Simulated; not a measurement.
**CrB-type AcP**

Level of theory: DFT, PBE, scalar-relativistic, no spin polarisation; plane waves to 600 eV with PAW datasets, Γ-centred 8×8×8 mesh, 0.05 eV Gaussian smearing. The datasets are the program's generated set soft_2.

```yaml
crystal:
  lattice:
    - [2.07148, -5.99977, 0.00000]
    - [2.07148, 5.99977, 0.00000]
    - [0.00000, 0.00000, 4.71293]
  atoms:
    - { symbol: Ac, position: [0.87502, 0.12498, 0.25000] }
    - { symbol: Ac, position: [0.12498, 0.87502, 0.75000] }
    - { symbol: P, position: [0.62183, 0.37817, 0.25000] }
    - { symbol: P, position: [0.37817, 0.62183, 0.75000] }
```

The structure was built from a prototype; whether the compound forms in it isn't claimed.

The run above is the reference. The same cell was run again with other input settings; several of them aren't fit for production, so the rows show the settings' effect and aren't properties of the material.

```tsv
keys changed	outcome	ΔE (meV/atom)	P (GPa)	gap on the mesh (eV)	cell moment (μB)	largest force component (eV/Å)	SCF iterations	rough core-seconds	new warnings
none (reference)	converged	0.0	0.1	metal	–	0.006	–	–	–
scf.mixing.algorithm: "broyden"; scf.mixing.beta: 0.2; scf.mixing.ndim: 8; scf.occupations.width: 0.05 → 0.01; scf.occupations.method: "gaussian" → "methfessel_paxton"	converged	0.0	0.1	metal	–	0.005	12	40	–
kpoints.mp_grid.shift: [0.5, 0.5, 0.5]	converged	0.2	0.1	0.05	–	0.007	8	29	–
scf.algorithm: "density_mixing"; kpoints.mp_grid.shift: [0.5, 0.5, 0.5]; scf.mixing.algorithm: "anderson"; scf.mixing.beta: 0.2; scf.mixing.ndim: 2	converged	0.2	0.1	0.05	–	0.007	16	50	–
hamiltonian.hubbard: {"sites": [{"species": "Ac", "l": "f", "u_eff": 6.0}], "double_counting": "fll"}; accuracy: "low"; scf.n_extra_bands: 32	converged	–	3.5	metal	–	0.198	8	70	filled band counts differ across k points
hamiltonian.hubbard: {"sites": [{"species": "Ac", "l": "f", "u_eff": 4.0}], "double_counting": "amf"}	converged	–	0.1	metal	–	0.004	8	50	filled band counts differ across k points
kpoints.mp_grid.shift: [0.5, 0.5, 0.5]	converged	0.2	0.1	0.05	–	0.007	8	28	–
scf.n_extra_bands: 1	converged	0.0	0.1	metal	–	0.006	8	40	–
```

ΔE is the energy with the smearing extrapolated to zero. It is left out where the change alters the Hamiltonian or the spin treatment. The varied runs start from atomic densities (corrected by the program's trained start where that serves), with the default search for lower states unless a row changes it.

(1) What happens with these changes: kpoints.mp_grid.grid: [8, 8, 8] → [6, 6, 6]; scf.initial_density.chi_scale: 0.3?

Answer:

(1) outcome converged, ΔE (meV/atom) 0.9, P (GPa) 0.1, gap on the mesh (eV) metal, largest force component (eV/Å) 0.011, SCF iterations 8, rough core-seconds 22.

1 further run (cut off, refused for memory, with changed atoms or starts, or in doubt) is left out.

Of the reference: Scalar-relativistic only: spin–orbit splittings of the heavy atoms' levels are missing.

Hardware for the timed runs behind this: 2 threads of Arm Neoverse V1. The hosts were shared with other jobs. The program was a development build.
